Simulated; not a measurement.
CaF₂ (fluorite)

```xyz
3
Lattice="0.0000 2.7102 2.7102 2.7102 0.0000 2.7102 2.7102 2.7102 0.0000" Properties=species:S:1:pos:R:3 pbc="T T T"
Ca     0.0000     0.0000     0.0000
F      4.0653     4.0653     4.0653
F      1.3551     1.3551     1.3551
```

The atoms are displaced by Q × the pattern below (from a DFPT mode at Γ, largest move 1; Q in Å), at fixed cell. It is one choice among 3 degenerate patterns.

```csv
atom,x,y,z
F2,0.000,0.000,1.000
F3,0.000,0.000,-1.000
```

Atoms not listed stay in place.

These are PBEsol (plane waves to 420 eV, PAW, scalar-relativistic) values and carry that method's errors. k mesh 9×9×9 (Γ-centred), Fermi-Dirac smearing 0.05 eV. Energies are smeared free energies. CaF2 was relaxed with its symmetry unable to fall. The relaxation of CaF2 began in Pca2_1 and ended in this group. ΔE is measured from the undisplaced structure.

| Q (Å) | ΔE (meV/cell) |
|---|---|
| -0.1000 | 72.7 |
| -0.0833 | 50.1 |
| -0.0667 | 31.9 |
| -0.0500 | 17.9 |
| -0.0333 | withheld |
| -0.0167 | 2.0 |
| 0.0000 | 0.0 |
| 0.0167 | 2.0 |
| 0.0333 | withheld |
| 0.0500 | 17.9 |
| 0.0667 | 31.9 |
| 0.0833 | 50.1 |
| 0.1000 | 72.7 |

**Question.** Fit an even polynomial form (powers 2, 4) to the given rows and predict ΔE at Q = -0.0333.

**Answer.** Least squares on the 11 given rows: ΔE = (7104)·Q² + (16540)·Q⁴, in meV/cell with Q in Å; root-mean-square residual 0.02 meV/cell. At -0.0333 the fit gives 7.9 meV/cell; the calculation gives 7.9 meV/cell, the same to the digits shown. The quadratic term alone would give 7.9 meV/cell.

(A displaced cell: forces are minus the slopes of the energy, force constants its curvatures, and phonons follow from these.)
